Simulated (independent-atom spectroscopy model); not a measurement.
Simulated: specular X-ray reflectivity by Parratt recursion with Névot-Croce roughness and Henke factors; no beam divergence or background; θ is the grazing angle of incidence, not 2θ. Photon energy 17479.3 eV (λ = 0.7093 Å).

Question: A film of Al lies on GaN (density 6.15 g/cm³, roughness 0.73 nm). What thickness, density and surface roughness give this curve?

```
θ (°)  log₁₀ R
  0.1    -0.01
 0.15    -0.15
  0.2    -1.68
 0.25    -1.91
  0.3    -2.35
 0.35    -3.17
  0.4    -4.61
 0.45    -3.61
  0.5    -3.54
 0.55    -3.85
  0.6    -4.63
 0.65    -5.74
  0.7    -4.77
 0.75    -4.69
  0.8    -4.96
 0.85    -5.56
  0.9    -5.97
 0.95    -5.70
    1    -5.69
 1.05    -5.92
  1.1    -6.28
 1.15    -6.50
  1.2    -6.52
 1.25    -6.59
  1.3    -6.78
 1.35    -7.02
  1.4    -7.19
 1.45    -7.31
  1.5    -7.45
 1.55    -7.62
  1.6    -7.81
 1.65    -7.98
  1.7    -8.14
 1.75    -8.30
  1.8    -8.48
 1.85    -8.65
  1.9    -8.83
```

Answer: The curve was made with thickness 8.07 nm, density 2.32 g/cm³ and roughness 0.41 nm. In a fit the fringe spacing fixes the thickness, the fringe contrast the density (the film is lighter than the substrate, whose critical angle can dominate), and the decay at high angle the roughness. Three successive clear minima on this grid, from 0.4° to 0.9°, give λ/(2Δsin θ) ≈ 8.1 nm without a refraction correction.
